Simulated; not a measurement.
NaF built on the NiAs prototype, relaxed with r2SCAN, was run in a plane-wave code under altered settings. All numbers are computed, without spin polarisation but where a row says otherwise.

```
Na F
1.0
     3.17755    0.00000    0.00000
    -1.58878    2.75184    0.00000
     0.00000    0.00000    5.56763
Na F
2 2
Direct
  0.00000 0.00000 0.00000
  0.00000 0.00000 0.50000
  0.33333 0.66667 0.25000
  0.66667 0.33333 0.75000
```

The base run's other keys:
```yaml
kpoints:
  mp_grid: { grid: [6, 6, 4] }
hamiltonian:
  xc: pbe
scf:
  occupations: { method: fixed }
  n_extra_bands: 5
```

It takes 6 iterations with 943 plane waves at 420 eV and 21 k points, and leaves a mean stress of +3.61 GPa. The gap over this mesh is 6.356 eV. It ran on 4 threads of Arm Neoverse N1 (shared host).

Outcomes, with energy and stress as changes against the base:
```
                                 setting            outcome  ΔF (meV/atom)  Δ mean stress (GPa)  gap on the mesh (eV)  iterations  wall time
        scf.mixing.preconditioner: resta          converged            0.0                 0.00                 6.356           6     0.81 s
scf.occupations: methfessel_paxton 0.001          converged            0.0                 0.00                 6.356           6     0.81 s
         scf.occupations: gaussian 0.001          converged            0.0                 0.00                 6.356           6      0.8 s
                 basis.ecutrho_ratio: 12          converged            0.0                 0.00                 6.356           6        1 s
              hamiltonian.dispersion: d4          converged            -53                -0.75                 6.356           6     0.96 s
          crystal.symmetry.detect: false          converged            0.0                 0.00                 6.356           6      2.8 s
       scf.occupations: fermi_dirac 0.05          converged            0.0                 0.00                 6.356           6     0.82 s
            scf.occupations: tetrahedron  converged, warned            0.0                    –                 6.356           6     0.84 s
         scf.mixing.preconditioner: none          converged            0.0                 0.00                 6.356           6     0.81 s
         kpoints.mp_grid.grid: [4, 4, 4]          converged           +0.1                 0.00                 6.355           6     0.64 s
      kpoints.mp_grid.shift: [0, 0, 0.5]          converged            0.0                 0.00                 6.499           6      0.7 s
                  basis.ecutrho_ratio: 8          converged            0.0                 0.00                 6.356           6     0.91 s
 scf.occupations: methfessel_paxton 0.05          converged            0.0                 0.00                 6.356           6     0.83 s
```
A dash marks a value that wasn't obtained or can't be compared. Stress is positive in compression. The base took 0.79 s.

- hamiltonian.dispersion: d4. The free energy moves by -53 meV an atom, the mean stress by -0.75 GPa and the gap on the mesh by 0.000 eV (to 6.356). D4, pair terms with charge-dependent coefficients and a three-body term, adds to energy, forces and stress after the SCF and leaves the bands alone.
- Warned: band table not solved further, tetrahedron derivatives may miss energy slope.
- kpoints.mp_grid.shift: [0, 0, 0.5]. The free energy moves by 0.0 meV an atom, the mean stress by 0.00 GPa and the gap on the mesh by +0.143 eV (to 6.499). The gap changes mostly because other points are sampled; a mesh that misses a band edge overestimates it.

Within 1 meV an atom, 0.1 GPa and 0.005 eV of the base stay: scf.mixing.preconditioner: resta; scf.occupations: methfessel_paxton 0.001; scf.occupations: gaussian 0.001; basis.ecutrho_ratio: 12; crystal.symmetry.detect: false; scf.occupations: fermi_dirac 0.05; scf.occupations: tetrahedron; scf.mixing.preconditioner: none; kpoints.mp_grid.grid: [4, 4, 4]; basis.ecutrho_ratio: 8; scf.occupations: methfessel_paxton 0.05.
